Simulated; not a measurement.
TeMo:
```xyz
2
Lattice="3.2951 0.0000 0.0000 0.0000 3.2951 0.0000 0.0000 0.0000 3.2951" Properties=species:S:1:pos:R:3 pbc="T T T"
Mo     1.6476     1.6476     1.6476
Te     0.0000     0.0000     0.0000
```

Relaxed with PBEsol. Special points in fractions of this cell's reciprocal vectors: Γ (0.000, 0.000, 0.000); X (0.000, 0.500, 0.000); M (0.500, 0.500, 0.000); R (0.500, 0.500, 0.500).

List the band energies nearest the Fermi level at these points for PBEsol in a plane-wave PAW code.

In eV from the Fermi level; about four levels below and three above (degenerate sets whole), none deeper than 8.9 eV; points with the same levels are listed once.

```tsv
k	below	above
Γ	-3.24 -3.24 -0.94 -0.94 -0.94	0.43 0.43 0.43
X	-8.44 -3.13 -3.13 -2.53	0.54 1.75 4.86
M	-5.91 -5.91 -3.10 -0.95 -0.95	1.10 1.27 1.86
R	-6.97 -6.97 -6.97	1.97 1.97 2.09 2.09 2.09
```

Space group Pm-3m (CsCl type). The start of the workflow was typed in or built on a structure type; neither database checked (COD, Materials Project) lists it. Whether it is the stable phase at ambient conditions was not checked. Symmetry was held in the PBEsol relaxation; of distortions, only those at the zone centre were tested. The run is not spin-polarised. Its formation energy is positive at this level, so the cell may be metastable or incomplete. Spin–orbit coupling is left out wherever it is not named.

Potentials: the earlier of the program's two PAW sets. The files were generated under PBE; for other functionals the program regenerates the frozen cores, and for LDA and PBEsol the local potential too.
